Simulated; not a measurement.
TaNO:
```
CELL_PARAMETERS angstrom
      4.97142     0.00000     0.00000
      0.00000     5.03484     0.00000
     -0.86818     0.00000     5.11293
ATOMIC_POSITIONS crystal
  Ta 0.29302 0.45473 0.71610
  Ta 0.70698 0.54527 0.28390
  Ta 0.70698 0.95473 0.78390
  Ta 0.29302 0.04527 0.21610
  N  0.44435 0.74401 0.97887
  N  0.55565 0.25599 0.02113
  N  0.55565 0.24401 0.52113
  N  0.44435 0.75599 0.47887
  O  0.06217 0.32583 0.34691
  O  0.93783 0.67417 0.65309
  O  0.93783 0.82583 0.15309
  O  0.06217 0.17417 0.84691
```

Cartesian axes are those of the cell as given.

Problem. Give the high-frequency dielectric tensor and the Born effective charge tensors of the independent atoms from DFPT, the unnamed program at the r²SCAN level (PAW).

Solution. 
ε∞:
```
 7.14   0.00  -0.11
 0.00   8.70   0.00
-0.11   0.00   7.85
```
Z* of atom 1 (Ta), rows: field, columns: displacement, in e:
```
 6.08   0.51  -0.05
 0.31   7.05  -0.03
-0.03  -0.40   5.96
```
Z* of atom 5 (N), rows: field, columns: displacement, in e:
```
-2.40  -0.20   0.27
-0.46  -4.16  -0.40
 0.29  -0.64  -3.79
```
Z* of atom 9 (O), rows: field, columns: displacement, in e:
```
-3.67   1.50  -0.22
 1.56  -2.89  -0.79
-0.26  -0.67  -2.17
```

Static charges for comparison (Bader): Ta1 +2.84, N5 -1.58, O9 -1.26 e. Born charges measure polarisation by displacement and can exceed these by far.

Space group P2_1/c. The first step of the workflow began from a Materials Project structure, measured or hypothetical; the Crystallography Open Database files this formula in space group No. 14, but the cells were not matched. Its standing as an ambient phase is unchecked. The cell was relaxed with r²SCAN under the symmetry of its start; of distortions, only those at the zone centre were tested. No spin polarisation was allowed. Spin–orbit coupling is left out wherever it is not named.

Potentials: the later of the program's two PAW sets.
